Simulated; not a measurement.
Given:

Zr₂SN₂:
```yaml
crystal:
  lattice:
    - [3.62669, 0.00000, 0.00000]
    - [-1.81334, 3.14080, 0.00000]
    - [0.00000, 0.00000, 6.44989]
  atoms:
    - { symbol: Zr, position: [0.66667, 0.33333, 0.29610] }
    - { symbol: Zr, position: [0.33333, 0.66667, 0.70390] }
    - { symbol: S, position: [0.00000, 0.00000, 0.00000] }
    - { symbol: N, position: [0.33333, 0.66667, 0.36525] }
    - { symbol: N, position: [0.66667, 0.33333, 0.63475] }
```

This is the PBE-relaxed structure.

Question: All from PBE in a plane-wave PAW code, unless another level is named. Estimate the electron effective mass.

Answer: 0.35, 0.35, 0.81 mₑ (principal values).

Question: Predict the band gap.

Answer: 0.60 eV (indirect).

Question: Predict the weight of the valence-edge state by species (Voronoi cells).

Answer: N 69 %, S 24 %, Zr 7 %.

Question: And the weight of the conduction-edge state by species (Voronoi cells)?

Answer: Zr 62 %, N 32 %, S 7 %.

Space group P-3m1. The first step of the workflow began from a Materials Project structure, measured or hypothetical; the Crystallography Open Database files this formula in space group No. 164, but the cells were not matched. Its standing as an ambient phase is unchecked. The cell was relaxed with PBE under the symmetry of its start; whether a distortion lowers the energy is not shown. No spin polarisation was allowed. Spin–orbit coupling is left out wherever it is not named.

Potentials: the later of the program's two PAW sets.
